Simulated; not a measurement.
**Bi2S3: Quadrupolar parameters**

The cell is a Materials Project structure (computed, not necessarily an observed phase), atoms as given.

```cif
data_structure
_symmetry_space_group_name_H-M 'P 1'
_symmetry_Int_Tables_number 1
_cell_length_a 11.5936
_cell_length_b 3.9978
_cell_length_c 11.1606
_cell_angle_alpha 90.000
_cell_angle_beta 90.000
_cell_angle_gamma 90.000
_cell_volume 517.28
loop_
_atom_site_label
_atom_site_type_symbol
_atom_site_fract_x
_atom_site_fract_y
_atom_site_fract_z
_atom_site_occupancy
Bi1 Bi 0.01755 0.25000 0.32634 1
Bi2 Bi 0.98245 0.75000 0.67366 1
Bi3 Bi 0.48245 0.75000 0.82634 1
Bi4 Bi 0.51755 0.25000 0.17366 1
Bi5 Bi 0.15647 0.75000 0.03264 1
Bi6 Bi 0.84353 0.25000 0.96736 1
Bi7 Bi 0.34353 0.25000 0.53264 1
Bi8 Bi 0.65647 0.75000 0.46736 1
S9 S 0.45179 0.75000 0.37125 1
S10 S 0.54821 0.25000 0.62875 1
S11 S 0.04821 0.25000 0.87125 1
S12 S 0.95179 0.75000 0.12875 1
S13 S 0.12160 0.75000 0.44355 1
S14 S 0.87840 0.25000 0.55645 1
S15 S 0.37840 0.25000 0.94355 1
S16 S 0.62160 0.75000 0.05645 1
S17 S 0.71064 0.25000 0.30866 1
S18 S 0.28936 0.75000 0.69134 1
S19 S 0.78936 0.75000 0.80866 1
S20 S 0.21064 0.25000 0.19134 1
```

Atom numbers follow the list; atoms alike are taken as one site, whose name carries the number of the first.

Method: Kohn–Sham DFT, LDA, plane waves and PAW, scalar-relativistic, 420 eV cutoff, Γ-centred 3×7×3 k-points, Fermi–Dirac smearing 0.02 eV.

C_Q = eQV_zz/h, which is 24.18 MHz for Q = 1 b and V_zz = 10²¹ V/m²; η = (V_xx − V_yy)/V_zz.

²⁰⁹Bi: I = 9/2, Q = -516.0 mb; ³³S: I = 3/2, Q = -69.40 mb. Quadrupole moments are those of Pyykkö's year-2017 table.

| site | atoms (order as listed) | first shell | V_zz (10²¹ V/m²) | η | C_Q (MHz) |
| --- | --- | --- | --- | --- | --- |
| Bi1 | 1, 2, 3, 4 | 6 S at 2.68–3.07 Å | -10.49 | 0.78 | 131 |
| Bi5 | 5, 6, 7, 8 | 5 S at 2.60–2.97 Å; also 2 S at 3.41 Å | -21.0 | 0.12 | 262 |
| S9 | 9, 10, 11, 12 | 5 Bi at 2.60–3.07 Å | 5.06 | 0.79 | -8.49 |
| S13 | 13, 14, 15, 16 | 5 Bi at 2.68–3.41 Å | -9.35 | 0.28 | 15.7 |
| S17 | 17, 18, 19, 20 | 3 Bi at 2.70–2.74 Å | -3.26 | 0.37 | 5.47 |

At S17 V_zz stands upright on the plane through its three neighbours (within 1°).

Spin–orbit coupling is left out, which by the program's warning shifts gradients at and beside heavy atoms such as Bi by some per cent, and by up to a factor of two.

The run took 90 s of wall time (2.4 min of CPU time) and 1.3 GiB at its peak, on 2 threads of Intel Xeon Processor @ 2.50GHz (Skylake/Cascade Lake) (x86_64; 62 cores open to the job, memory cap 5.0 GiB, no GPU), a shared host with a load of 0.9 a core.
